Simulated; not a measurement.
A bilayer cut from bulk MoSe2 (2H-MoS2 type, space group P6_3/mmc), in the bulk's stacking and in-plane cell, with 15 Å of vacuum. The upper layer (atoms 4 to 6) slides over the lower.

```xyz
6
Lattice="3.3054 0.0000 0.0000 1.6527 2.8626 0.0000 0.0000 0.0000 24.8626" Properties=species:S:1:pos:R:3 pbc="T T T"
Se     1.6527     0.9542     7.4946
Mo     3.3054     1.9084     9.1508
Se     1.6527     0.9542    10.8084
Se     3.3054     1.9084    14.0542
Mo     1.6527     0.9542    15.7118
Se     3.3054     1.9084    17.3680
```

In-plane vectors a = (3.305, 0.000) Å, b = (1.653, 2.863) Å, area 9.46 Å². The shift is s times the vector a (length 3.305 Å), so s = 1 restores the start. Atoms relax along the normal only. γ = [E(shift) − E(0)] / area.

These are r2SCAN+rVV10 (plane waves to 500 eV, PAW, scalar-relativistic) values and carry that method's errors. k mesh 11×11×1 (Γ-centred), Fermi-Dirac smearing 0.05 eV. E is the zero-smearing estimate. MoSe2 is run without spin polarisation. MoSe2 was relaxed with its symmetry unable to fall. γ is measured from zero shift.

```json
[
 {"s": "0.000", "γ (mJ/m²)": "0"},
 {"s": "0.083", "γ (mJ/m²)": "9"},
 {"s": "0.167", "γ (mJ/m²)": "29"},
 {"s": "0.250", "γ (mJ/m²)": "53"},
 {"s": "0.333", "γ (mJ/m²)": "withheld"},
 {"s": "0.417", "γ (mJ/m²)": "84"},
 {"s": "0.500", "γ (mJ/m²)": "88"},
 {"s": "0.583", "γ (mJ/m²)": "84"},
 {"s": "0.667", "γ (mJ/m²)": "withheld"},
 {"s": "0.750", "γ (mJ/m²)": "53"},
 {"s": "0.833", "γ (mJ/m²)": "29"},
 {"s": "0.917", "γ (mJ/m²)": "9"}
]
```

Task: Fit a Fourier form (three harmonics of 1 − cos and sin) to the given rows and predict γ at s = 0.333.

Result: Least squares on the 10 given rows: γ = (43.6)·[1 − cos(2πs)] + (4.4)·[1 − cos(4πs)] + (0.4)·[1 − cos(6πs)], in mJ/m²; root-mean-square residual 0.3 mJ/m². At 0.333 the fit gives 72 mJ/m²; the calculation gives 72 mJ/m², the same to the digits shown. 

(The slope of γ gives the shear force per area between the displaced halves; near zero shift its curvature is an elastic stiffness.)
